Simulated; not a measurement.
A trial cell of TiFe was relaxed with PBEsol (plane waves to 420 eV, PAW, scalar-relativistic).

Before: I4/mcm (No. 140), tI16; a = 6.150 Å, b = 6.150 Å, c = 5.368 Å, α = 90.00°, β = 90.00°, γ = 90.00°.

After relaxation:

Simulated powder pattern, neutron, λ = 1.5401 Å (kinematic, ideal powder, no thermal factors, coherent scattering alone; the 24 strongest lines at most, above 1 %, up to 2θ = 90°):

```json
[
 {"2θ (°)": "30.62", "I/Imax (%)": "100"},
 {"2θ (°)": "43.85", "I/Imax (%)": "23"},
 {"2θ (°)": "54.43", "I/Imax (%)": "48"},
 {"2θ (°)": "63.76", "I/Imax (%)": "6.2"},
 {"2θ (°)": "72.38", "I/Imax (%)": "96"},
 {"2θ (°)": "80.60", "I/Imax (%)": "18"}
]
```

Q: Identify the relaxed structure from its pattern: crystal system, space group and cell.

A: Cubic, Pm-3m (No. 221), cP2, CsCl type; a = 2.916 Å, b = 2.916 Å, c = 2.916 Å, α = 90.00°, β = 90.00°, γ = 90.00°. Sites: Ti 1a (0.000, 0.000, 0.000); Fe 1b (0.500, 0.500, 0.500).

Q: Index the strongest lines.

A: 30.62° (100), 43.85° (110), 54.43° (111), 72.38° (210), 80.60° (211).

No spin polarisation in the result: the starting moments vanished. A magnetic state may lie lower.

The run could not lose the symmetry of its start.
